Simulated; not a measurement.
GaO₄ and its competing phases

Computed with DFT PBE, scalar-relativistic, plane waves, PAW. Settings: cutoff 420 eV, Γ-centred meshes spaced at most about 0.3 Å⁻¹, and about 0.25 Å⁻¹ or finer for metals (2π included), Gaussian smearing. Spin is collinear in cells that carry moments; the others ran without spin or lost their moments.

The zero of energy is the elements' standard structures at the same level (O₂ as a molecule); no fitted shifts are applied.

All energies are static (0 K, no zero-point motion). Weakly bound directions are ill-defined at this level, which has no dispersion term (GaO4 P-43m). The magnetic state reached may not be the lowest.

The competitors are the elements and 3 reference phases of this chemical system (from databases or known types: Ga2O, Ga2O3, GaO), relaxed at the same level; other known phases may be missing.

The candidate was reached from: SnI4 type (P-43m).

```cif
data_structure
_symmetry_space_group_name_H-M 'P-43m'
_symmetry_Int_Tables_number 215
_cell_length_a 3.9884
_cell_length_b 3.9884
_cell_length_c 3.9884
_cell_angle_alpha 90.000
_cell_angle_beta 90.000
_cell_angle_gamma 90.000
_cell_volume 63.44
loop_
_atom_site_label
_atom_site_type_symbol
_atom_site_symmetry_multiplicity
_atom_site_Wyckoff_symbol
_atom_site_fract_x
_atom_site_fract_y
_atom_site_fract_z
_atom_site_occupancy
Ga1 Ga 1 a 0.00000 0.00000 0.00000 1
O1 O 4 e 0.27084 0.72915 0.72915 1
```

The lowest competing mixture at this composition:

| phase | space group | source | share of atoms | ΔE_f (eV/atom) |
| --- | --- | --- | --- | --- |
| O₂ gas | - | element | 0.5000 | 0.000 |
| Ga2O3 | C2/m (No. 12) | Materials Project | 0.5000 | -1.823 |

Question: What are the hull's energy here, the candidate's formation energy and its margin?

Answer: The hull lies at -0.911 eV/atom, the weighted sum of the last column. The candidate has 0.561 eV/atom, which is 1.47 eV/atom above it. The candidate matches no cell in the subsets of the Crystallography Open Database and the Materials Project at hand. Such a cell could exist only far from equilibrium. It carries parallel moments up to 1.1 μB.
